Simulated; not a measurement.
## YbP: input and output

Input file of the program:

```yaml
crystal:
  lattice:
    - [0.0, 2.737035, 2.737035]
    - [2.737035, 0.0, 2.737035]
    - [2.737035, 2.737035, 0.0]
  atoms:
    - { symbol: P, position: [0.5, 0.5, 0.5] }
    - { symbol: Yb, position: [0.0, 0.0, 0.0] }
kpoints:
  mp_grid: { grid: [7, 7, 7], shift: [0, 0, 0] }
  band_path:
    path:
      - [0.0, 0.0, 0.0]
      - [0.5, 0.0, 0.5]
      - [0.625, 0.25, 0.625]
      - [0.375, 0.375, 0.75]
      - [0.0, 0.0, 0.0]
      - [0.5, 0.5, 0.5]
      - [0.5, 0.25, 0.75]
      - [0.5, 0.0, 0.5]
    npoints: 8
magnetization:
  spin_polarized: false
scf:
  occupations: { method: gaussian, width: 0.0111 }
  lower_state_search: "off"
  max_iter: 200
hamiltonian:
  pseudopotentials: { kind: paw }
  xc: r2scan
basis:
  ecutwfc: 500
  fft_grid_basis: typed
output:
  forces: true
  stress: true
  eigenvalues: true
  bader: true
  populations: true
  elf: true
  write_potential: true
  volumetric_format: npy
  dos:
    e_range: [-12, 8]
    de: 0.05
    projected: { site_lists: { P: [P], Yb: [Yb] } }
checkpoint:
  read: saved_state
```

The saved state is an earlier solution for the same cell, perhaps on another mesh. 

Output (shortened):

```
SCF iter   1: F=-14567.7895 eV  Δρ=6.25e-3  dr2=1.72e-2  dr2_τ=8.85e-4
SCF iter   2: F=-14567.2661 eV  Δρ=3.24e-2  dr2=4.07e-1  dr2_τ=1.10e-3  recentre
SCF iter   3: F=-14567.8084 eV  Δρ=1.11e-3  dr2=5.80e-4  dr2_τ=3.64e-5  defer=10
SCF iter   4: F=-14567.8089 eV  Δρ=2.03e-4  dr2=1.47e-5  dr2_τ=4.30e-6  defer=10
SCF iter   5: F=-14567.8089 eV  Δρ=2.33e-4  dr2=1.81e-5  dr2_τ=2.18e-7  defer=10
SCF iter   6: F=-14567.8089 eV  Δρ=1.25e-4  dr2=5.91e-6  dr2_τ=4.70e-8  defer=10
SCF iter   7: F=-14567.8089 eV  Δρ=2.91e-5  dr2=3.85e-7  dr2_τ=4.03e-9  defer=10
SCF iter   8: F=-14567.8089 eV  Δρ=2.60e-6  dr2=3.52e-9  dr2_τ=7.53e-10
Free energy (F): -14567.8089 eV
Harris-Foulkes:  -14567.8089 eV  (|F-HF|=4.72e-9)
Internal energy: -14567.8085 eV  (E = F + TS)
E sigma→0 (E₀):  -14567.8087 eV
Entropy (-TS):   -0.0004 eV (-0.188 meV/atom)
Fermi energy:    12.0017 eV
--- Per-component energies (eV) ---
  E_band       = 62.6925
  E_kinetic    = 439.4130
  E_local      = -6105.1969  (includes V_loc(G=0)·N_el)
  E_nonlocal   = 553.2974
  E_hartree    = 2663.6025
  E_xc         = -226.2611
  E_vxc        = -303.8878  (∫ρ·V_xc dr)
  E_paw        = -7925.2338  (= ΣΔE_a)
  E_vpaw       = 134.5755  (= ΣTr[D̂ρ^β])
  E_aug_tail   = 0.0000  (compensation charges beyond the density's cutoff)
  E_vtau       = 17.2811  (kinetic-family band-sum trace: ∫τ·v_τ [+ j·A + Jᵃ·Aᵃ] dr)
  E_ewald      = -3968.1880
  E_core_change = 0.7584  (= ΣΔE_core)
  E_smearing   = -0.0004  (= −TS)
--- Stress (GPa, compression-positive) ---
        5.6662       0.0000       0.0000
        0.0000       5.6662       0.0000
        0.0000       0.0000       5.6662
  P = ⅓ Tr σ = 5.6662 GPa (56.662 kbar)
--- Löwdin populations: 2 sites ---
  site symbol       q [e]
     0      P      4.9394
     1     Yb     24.0189
  spilling = 0.0014 (of n_electrons = 29.0000)
--- Bader charges: 2 sites ---
  site symbol  charge [e]  shift [e]
     0      P     -1.5553     0.0002
     1     Yb      1.5553     0.0002
```

Total energies depend on the potentials used, so only differences within one code and one set of settings carry meaning.

Origin: a known structure type with other elements, at an estimated volume, so it need not be a known compound. Caveats: no spin polarisation, so a magnetic state may lie lower; f levels without a U or exact exchange are poorly placed.

The run behind this (2 atoms in its input) took 19 s of wall time on one thread (processor not recorded). The program was a development build.
